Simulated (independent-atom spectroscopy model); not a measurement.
Angle-resolved photoemission from 5.8 nm WO₃ on Si

Model calculation of the angle-resolved photoelectron peak ratio of a uniform film on a substrate, with effective attenuation lengths from TPP-2M inelastic mean free paths (nominal band gaps) corrected for elastic scattering by the single-scattering albedo, Dirac-Hartree-Slater cross sections, magic-angle geometry in the dipole approximation. Angles are from the surface normal. Film WO₃ (7.04 g/cm³) on Si (2.33 g/cm³), photon energy 1253.6 eV, peaks O 1s (film) and Si 2s (substrate).

Attenuation lengths: 1.16 nm for the film peak in the film, 1.61 nm for the substrate peak in the film and 2.33 nm in the substrate.

The ratio is R = R∞·[1 − exp(−d/(L_f cos θ))]/exp(−d/(L_s cos θ)), with L_f and L_s the first two lengths and R∞ = 1.810 the ratio of the bulk signals, which holds the third.

| emission angle (°) | film/substrate ratio |
| --- | --- |
| 0 | 65.4 |
| 10 | 69.1 |
| 20 | 82.5 |
| 30 | 114 |
| 40 | 197 |
| 45 | 291 |
